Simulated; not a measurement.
Si:
```cif
data_Si8
_chemical_formula_sum 'Si8'
_space_group_name_H-M_alt 'P 1'
_space_group_IT_number 1
_cell_length_a 5.72052
_cell_length_b 5.72052
_cell_length_c 5.72052
_cell_angle_alpha 109.880
_cell_angle_beta 109.880
_cell_angle_gamma 109.880
loop_
_space_group_symop_operation_xyz
  'x, y, z'
loop_
_atom_site_label
_atom_site_type_symbol
_atom_site_fract_x
_atom_site_fract_y
_atom_site_fract_z
_atom_site_occupancy
Si1 Si 0.02384 0.72207 0.52628 1
Si2 Si 0.97616 0.27793 0.47372 1
Si3 Si 0.52628 0.02384 0.72207 1
Si4 Si 0.47372 0.97616 0.27793 1
Si5 Si 0.72207 0.52628 0.02384 1
Si6 Si 0.27793 0.47372 0.97616 1
Si7 Si 0.71575 0.71575 0.71575 1
Si8 Si 0.28425 0.28425 0.28425 1
```

Relaxed with PBEsol.

Q: Decompose the optical modes at the zone centre into irreducible representations, and say which are infrared and Raman allowed.

A: Point group -3: Γ_opt = 4Ag + 3Au + 4Eg + 3Eu. Infrared: Au, Eu. Raman: Ag, Eg.

Q: Assign frequencies (DFPT, PBEsol (plane waves, PAW)).

A: Au 119, Ag 150, Eu 153, Eg 155, Au 179, Ag 333, Eg 361, Ag 371, Eu 384, Au 406, Ag 417, Eg 417, Eu 479, Eg 482 cm⁻¹.

Space group R-3. The workflow started from a Materials Project entry (that database holds measured and hypothetical structures alike); the Crystallography Open Database copy checked does not list it. It is not the phase usual at ambient conditions (space group No. 227). Symmetry was held in the PBEsol relaxation; of distortions, only those at the zone centre were tested. As this level gives no gap, phonon frequencies hold no LO–TO term and depend on the k-mesh and smearing (Fermi–Dirac, 0.1 eV here).

Potentials: the later of the program's two PAW sets.
